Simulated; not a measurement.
A run. Input:

Input:
```yaml
crystal:
  lattice:
    - [2.7576275593, 0.0, 0.0]
    - [-1.3788137797, 2.3881755206, 0.0]
    - [0.0, 0.0, 8.8991947447]
  atoms:
    - { symbol: Re, position: [0.0, 0.0, 0.0] }
    - { symbol: Re, position: [0.0, 0.0, 0.5] }
    - { symbol: Re, position: [0.3333333333, 0.6666666667, 0.25] }
    - { symbol: Re, position: [0.6666666667, 0.3333333333, 0.75] }
kpoints:
  mp_grid: { grid: [17, 17, 5] }
  band_path:
    path:
      - [[0.0, 0.0, 0.0], [0.5, 0.0, 0.0], [0.3333333333, 0.3333333333, 0.0], [0.0, 0.0, 0.0], [0.0, 0.0, 0.5], [0.5, 0.0, 0.5], [0.3333333333, 0.3333333333, 0.5], [0.0, 0.0, 0.5]]  # Γ-M-K-Γ-A-L-H-A
      - [[0.5, 0.0, 0.5], [0.5, 0.0, 0.0]]  # L-M
      - [[0.3333333333, 0.3333333333, 0.5], [0.3333333333, 0.3333333333, 0.0]]  # H-K
    npoints: 12
basis: { xc_grid: 2 }
hamiltonian:
  xc: pbe
  dispersion: d3bj
  pseudopotentials: { kind: paw }
scf:
  n_extra_bands: 8
  convergence: { dr2_threshold: 0.0000000001 }
  occupations: { method: gaussian, width: 0.1 }
checkpoint: { write: metal.run }
output:
  forces: true
  stress: true
  eigenvalues: true
  cutoff_correction: 700 eV
  dos:
    e_range: [-15.0, 12.0]
    de: 0.05
    nscf_kmesh: { grid: [26, 26, 7] }
    projected: { site_lists: { cell: [Re] } }
```

Output (shortened):

```
Pseudopotential: Re, paw, valence charge 15
Functional definition: PBE
Crystal: 4 atoms, lattice volume = 58.607 Å³
Basis set: ecut = 420 eV, 1151 PW (Γ), exchange–correlation on 40×40×120 points (8 copies of the dense FFT grid, shifted against one another)
Bands: 38, of which v1, the nominal top of the filled ones, is band 30 counted from 1 (29 counted from 0)
Symmetry: 24 space group operations
Space group: P63/mmc (ITA 194), of the structure as read, at distance tolerance 3.9e-5 Å
k-points: 99 of 1445
SCF iter   1: F=—  HF=-43474.923153 eV  |F-HF|=—  |Δ(HF+E_count)|=         —  Δρ=9.29e-3  dr2=3.38e-2  ethr=1.77e-3  ⟨swp⟩=5.4  Hψ=13511  notcnv=0
preconditioner: auto → Kerker (q_TF=auto, 2.739 Å⁻¹)
SCF iter   2: F=—  HF=-43474.923491 eV  |F-HF|=—  |Δ(HF+E_count)|=   3.39e-4  Δρ=5.09e-3  dr2=9.34e-3  ethr=5.63e-5  ⟨swp⟩=1.5  Hψ=4685  notcnv=0
SCF iter   3: F=—  HF=-43474.923809 eV  |F-HF|=—  |Δ(HF+E_count)|=   3.18e-4  Δρ=5.37e-4  dr2=8.65e-5  ethr=1.56e-5  ⟨swp⟩=2.0  Hψ=4694  notcnv=0
SCF iter   4: F=—  HF=-43474.923896 eV  |F-HF|=—  |Δ(HF+E_count)|=   8.72e-5  Δρ=6.08e-5  dr2=1.61e-6  ethr=1.44e-7  ⟨swp⟩=2.3  Hψ=5289  notcnv=0
SCF iter   5: F=—  HF=-43474.923895 eV  |F-HF|=—  |Δ(HF+E_count)|=   8.58e-7  Δρ=1.55e-5  dr2=1.54e-7  ethr=2.68e-9  ⟨swp⟩=2.7  Hψ=6024  notcnv=0
SCF iter   6: F=—  HF=-43474.923895 eV  |F-HF|=—  |Δ(HF+E_count)|=   1.98e-8  Δρ=2.64e-6  dr2=7.26e-9  ethr=2.57e-10  ⟨swp⟩=2.6  Hψ=4988  notcnv=0
SCF iter   7: F=-43474.923895 eV  HF=-43474.923895 eV  |F-HF|=4.37e-11  |Δ(HF+E_count)|=  3.27e-10  Δρ=3.87e-7  dr2=5.44e-11  ethr=1.00e-12  ⟨swp⟩=6.6  Hψ=16331  notcnv=0
SCF 1 converged in 7 iterations: F = -43474.923895 eV  dr2 = 5.44e-11
NSCF: frozen V_eff on 111 k-points
NSCF: frozen V_eff on 280 k-points
SCF converged after 7 iterations
Free energy (F): -43474.923895 eV
Harris-Foulkes:  -43474.923895 eV  (|F-HF|=4.37e-11)
Internal energy: -43474.911983 eV  (E = F + TS)
E sigma→0 (E₀):  -43474.917939 eV
Entropy (-TS):   -0.011912 eV (-2.978 meV/atom)
Estimated correction to a cutoff of 700 eV: -0.013936 eV
Fermi energy:    24.207704 eV
--- Per-component energies (eV) ---
  E_band       = -279.004001
  E_kinetic    = 2167.331813
  E_local      = -3015.923131  (includes V_loc(G=0)·N_el)
  E_nonlocal   = 193.733765
  E_hartree    = 1083.927977
  E_xc         = -1617.194912
  E_vxc        = -1218.001971  (∫ρ·V_xc dr)
  E_paw        = -34636.032256  (= ΣΔE_a)
  E_vpaw       = -573.999938  (= ΣTr[D̂ρ^β])
  E_aug_tail   = -0.000305  (compensation charges beyond the density's cutoff)
  E_ewald      = -7648.121485
  E_disp       = -2.633449  (pairwise vdW)
  E_smearing   = -0.011912  (= −TS)
  E_closure    =  0.000000  (closes the sum)
  Σ components = -43474.923895   (vs F -43474.923895, Δ=0.00e0)
  [band-id]    e_kinetic+e_local+e_nonlocal+2·e_hartree+e_vxc+e_vpaw+e_augmentation_tail = -279.003813   (vs E_band -279.004001, Δ=1.89e-4)
--- Forces (eV/Å), atoms counted from 1 ---
  atom   1  Re     0.00000000     0.00000000     0.00000000
  atom   2  Re     0.00000000     0.00000000     0.00000000
  atom   3  Re     0.00000000     0.00000000     0.00000000
  atom   4  Re     0.00000000     0.00000000     0.00000000
  max |Σ_I F_I| component: 1.85e-17 eV/Å
--- Stress (GPa, compression-positive) ---
       -0.000683       0.000000       0.000000
        0.000000      -0.000683       0.000000
        0.000000       0.000000       0.003613
  P = ⅓ Tr σ = 0.0007 GPa (0.007 kbar)
--- Band table (eV; the first three rows and the last of 99) ---
  k-point 0: bands = ["-55.6635", "-55.6189", "-55.5751", "-55.5298", "-18.2040", "-17.6369", "-17.5375", "-17.1210", "-17.1210", "-17.0326", "-17.0326", "-17.0320", "-17.0320", "-16.9422", "-16.9422", "-16.9262", "14.2201", "16.5581", "16.6246", "17.4700", …
  k-point 1: bands = ["-55.6607", "-55.6263", "-55.5676", "-55.5327", "-18.1749", "-17.7878", "-17.3824", "-17.1167", "-17.1167", "-17.0599", "-17.0599", "-17.0046", "-17.0046", "-16.9595", "-16.9467", "-16.9467", "14.3416", "15.9149", "17.1140", "17.4764", …
  k-point 2: bands = ["-55.6524", "-55.6400", "-55.5538", "-55.5412", "-18.0901", "-17.9567", "-17.2024", "-17.1042", "-17.1042", "-17.0846", "-17.0846", "-17.0554", "-16.9795", "-16.9795", "-16.9595", "-16.9595", "14.6950", "15.2432", "17.3890", "17.4734", …
  k-point 98: bands = ["-55.5344", "-55.5343", "-55.4896", "-55.4895", "-17.9205", "-17.9141", "-17.8607", "-17.8058", "-17.6938", "-17.6722", "-17.6127", "-17.5711", "-17.2995", "-17.2833", "-17.2416", "-17.1854", "19.0874", "19.0997", "19.6587", "19.7548", …
```

Cost: roughly 30 core-seconds on shared cores.

Space group P6_3/mmc (dhcp (α-La type)). The workflow started from a Materials Project entry (that database holds measured and hypothetical structures alike). Its sites differ from those of the usual phase in this space group: another stacking or structure type. The cell was relaxed with PBE+D3(BJ) under the symmetry of its start; its stability against distortions is not shown here. The run is not spin-polarised. The pairwise dispersion correction was not fitted to metals. Spin–orbit coupling is left out wherever it is not named.

Potentials: the later of the program's two PAW sets.

The program is a plane-wave DFT code.
